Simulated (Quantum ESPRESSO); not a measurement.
Field gradients of CO2 from a PBE PAW density (pw.x of a modified build of Quantum ESPRESSO, JTH datasets) with the all-electron reconstruction of Petrilli and co-workers. The input of pw.x:

```
&CONTROL
  calculation = 'scf'
  prefix = 'x'
  pseudo_dir = './pseudo'
  outdir = './out'
  tprnfor = .true.
/
&SYSTEM
  ibrav = 0
  nat = 6
  ntyp = 2
  ecutwfc = 45
  ecutrho = 180
  occupations = 'fixed'
  nbnd = 20
/
&ELECTRONS
  conv_thr = 1e-11
/
ATOMIC_SPECIES
C 12.011 C.GGA_PBE-JTH.UPF
O 15.999 O.GGA_PBE-JTH.UPF
CELL_PARAMETERS angstrom
    2.635910000000    -2.387380000000     0.000000000000
    2.635910000000     2.387380000000     0.000000000000
    0.000000000000     0.000000000000     6.587170000000
ATOMIC_POSITIONS crystal
C      0.000000000000     0.000000000000     0.000000000000
C      0.500000000000     0.500000000000     0.500000000000
O      0.806510000000     0.193490000000     0.891840000000
O      0.193490000000     0.806510000000     0.108160000000
O      0.693490000000     0.306510000000     0.391840000000
O      0.306510000000     0.693490000000     0.608160000000
K_POINTS automatic
6 6 4 0 0 0
```
The cell comes from the Materials Project (a computed structure). It is CO2 in Cmce; whether this form has been observed was not checked. Stability against distortions was not tested. Forces on the atoms reach 0.11 eV/Å at this level.

Vzz is the sum of three terms, each taken along its main axis: the smooth valence density, the ions (nucleus and frozen core) with the augmentation charges of all other spheres, and the all-electron minus smooth density in the atom's own sphere. The split hangs on the datasets.  Cores are frozen. Against all-electron runs on small test molecules, this scheme's |Vzz| missed by +9 % on C, −2 to +6 % on O.

| site | smooth valence density | ions and other spheres | own sphere | Vzz (a.u.) |
|---|---|---|---|---|
| C (atoms 1, 2) | -2.145 | 1.940 | ? | ? |
| O (atoms 3, 4, 5, 6) | -0.552 | 0.790 | ? | ? |

Task: What belongs in the gaps?

Result: 
- C (atoms 1, 2), own sphere: -0.311
- C (atoms 1, 2), Vzz (a.u.): -0.516
- O (atoms 3, 4, 5, 6), own sphere: 0.479
- O (atoms 3, 4, 5, 6), Vzz (a.u.): 0.717
